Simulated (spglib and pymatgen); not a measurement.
TiOs structure problem

TiOs is modelled in the cubic space group Pm-3m (No. 221), the CsCl type structure, Pearson symbol cP2. Conventional cell: a = b = c = 3.0846 Å, α = β = γ = 90.00°. Ti on 1b is coordinated by 8 Os at 2.671 Å and 6 Ti at 3.085 Å. Os on 1a sees 8 Ti at 2.671 Å and 6 Os at 3.085 Å. (Neighbours: up to the widest gap in distance over summed covalent radii, below 1.35, at either atom.)

List the strongest reflections for Cu Kα radiation (λ = 1.54184 Å).

Simulated powder pattern, Cu Kα, λ = 1.54184 Å (kinematic, ideal powder, no thermal factors, no anomalous dispersion; the 30 strongest lines at most, above 1 %, up to 2θ = 90°):

| 2θ (°) | I/Imax (%) | hkl |
|---|---|---|
| 28.95 | 46 | (100) |
| 41.40 | 100 | (110) |
| 51.30 | 14 | (111) |
| 59.98 | 17 | (200) |
| 67.95 | 19 | (210) |
| 75.50 | 34 | (211) |
| 89.96 | 12 | (220) |

The structure is the DFT-relaxed one (GGA, GGA+U or r2SCAN) of Materials Project entry mp-291. Analysis: spglib and pymatgen, 0.01 Å.
